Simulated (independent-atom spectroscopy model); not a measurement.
# X-ray reflectivity of AlN / Ta / TiO₂ / SiC

Calculated: specular X-ray reflectivity by Parratt recursion with Névot-Croce roughness and Henke factors; no beam divergence or background; θ is the grazing angle of incidence, not 2θ. Photon energy 8047.8 eV; layers from the top.

```csv
layer,density (g/cm³),thickness (nm),roughness of its top (nm)
AlN,2.85,16.5,0.1
Ta,15.89,3.43,0.53
TiO₂,3.99,1.63,0.54
SiC,3.21,substrate,0.54
```

(θ (°), log₁₀ R): (0.100, -0.01), (0.150, -0.01), (0.200, -0.02), (0.250, -0.03), (0.300, -0.24), (0.350, -0.41), (0.400, -0.38), (0.450, -0.56), (0.500, -0.85), (0.550, -0.90), (0.600, -0.91), (0.650, -1.09), (0.700, -1.39), (0.750, -1.55), (0.800, -1.55), (0.850, -1.65), (0.900, -1.95), (0.950, -2.33), (1.000, -2.39), (1.050, -2.38), (1.100, -2.60), (1.150, -3.13), (1.200, -3.95), (1.250, -3.66), (1.300, -3.59), (1.350, -3.81), (1.400, -3.92), (1.450, -3.99), (1.500, -4.54), (1.550, -4.81), (1.600, -3.87), (1.650, -3.62), (1.700, -3.73), (1.750, -4.22), (1.800, -4.37), (1.850, -3.89), (1.900, -3.77), (1.950, -3.98), (2.000, -4.59), (2.050, -4.67), (2.100, -4.21), (2.150, -4.17), (2.200, -4.50), (2.250, -5.61), (2.300, -5.24), (2.350, -4.73), (2.400, -4.76), (2.450, -5.15), (2.500, -5.67), (2.550, -5.46), (2.600, -5.36), (2.650, -5.41), (2.700, -5.34), (2.750, -5.29), (2.800, -5.48), (2.850, -5.92), (2.900, -5.72), (2.950, -5.37), (3.000, -5.35), (3.050, -5.65)

The reflectivity stays below one half from 0.35° on. Away from its ends the grid shows 9 minima deeper than 0.02 in log₁₀ R, and log₁₀ R is -5.7 at 3.05°.
